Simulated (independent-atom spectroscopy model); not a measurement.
X-ray reflectivity of Ti / Cr / WSe₂ / InP

Simulated: specular X-ray reflectivity by Parratt recursion with Névot-Croce roughness and Henke factors; no beam divergence or background; θ is the grazing angle of incidence, not 2θ. Photon energy 10000 eV; layers from the top.

```tsv
layer	density (g/cm³)	thickness (nm)	roughness of its top (nm)
Ti	4.05	2.39	0.8
Cr	7.04	5.5	0.17
WSe₂	8.25	21.6	0.54
InP	4.81	substrate	0.93
```

```
θ (°)  log₁₀ R
 0.08    -0.02
 0.11    -0.02
 0.14    -0.03
 0.17    -0.04
  0.2    -0.05
 0.23    -0.07
 0.26    -0.11
 0.29    -0.25
 0.32    -0.99
 0.35    -0.95
 0.38    -1.66
 0.41    -1.56
 0.44    -1.72
 0.47    -2.44
  0.5    -2.41
 0.53    -2.37
 0.56    -2.92
 0.59    -3.82
 0.62    -3.21
 0.65    -3.35
 0.68    -4.21
 0.71    -4.78
 0.74    -4.12
 0.77    -4.12
  0.8    -4.34
 0.83    -5.18
 0.86    -4.90
 0.89    -4.16
 0.92    -4.07
 0.95    -4.36
 0.98    -4.40
 1.01    -4.06
 1.04    -3.99
 1.07    -4.15
  1.1    -4.25
 1.13    -4.13
 1.16    -4.10
 1.19    -4.22
 1.22    -4.36
 1.25    -4.33
```

The reflectivity stays below one half from 0.32° on. Away from its ends the grid shows 9 minima deeper than 0.02 in log₁₀ R, and log₁₀ R is -4.3 at 1.25°.
